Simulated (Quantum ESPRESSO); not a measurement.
## Quadrupole interaction in Tl$_{3}$VSe$_{4}$

```xyz
8
Lattice="-3.9194 3.9194 3.9194 3.9194 -3.9194 3.9194 3.9194 3.9194 -3.9194" Properties=species:S:1:pos:R:3 pbc="T T T"
V      0.0000     0.0000     0.0000
Tl     0.0000     0.0000     3.9194
Tl     3.9194     0.0000     0.0000
Tl     0.0000     3.9194     0.0000
Se     2.6016     2.6016     2.6016
Se    -1.3178     1.3178     1.3178
Se     1.3178     1.3178    -1.3178
Se     1.3178    -1.3178     1.3178
```
Geometry: a computed entry of the Materials Project; it was not checked against measured cells. It is Tl3VSe4 in I-43m; whether this form has been observed was not checked. Stability against distortions was not tested. Forces on the atoms reach 0.13 eV/Å at this level. The run has no spin polarisation.

Computed: field gradients by a PBE PAW density (pw.x of a modified build of Quantum ESPRESSO, JTH datasets) with the all-electron reconstruction of Petrilli and co-workers, 20 Ha, k-mesh 4×4×4 through Γ.

| site | site symmetry | Vzz (10²¹ V/m²) | η_Q | ∣C_Q∣ (MHz) |
|---|---|---|---|---|
| V (atom 1) | -43m | 0 | – | 0 (⁵¹V) |
| Tl (atoms 2, 3, 4) | -42m | -9.30 | 0.00 | – |
| Se (atoms 5, 6, 7, 8) | 3m | -5.85 | 0.00 | – |

Quadrupole moments taken as inputs (sizes, barn, from the tables of PySCF and pymatgen): ⁵¹V 0.052.

Principal values are ordered |Vxx| ≤ |Vyy| ≤ |Vzz|, η = (Vxx − Vyy)/Vzz, and C_Q = eQVzz/h is given by its size. Cores are frozen. Tl, Se had no test against all-electron runs. Spin–orbit coupling is left out, a limit on Tl.
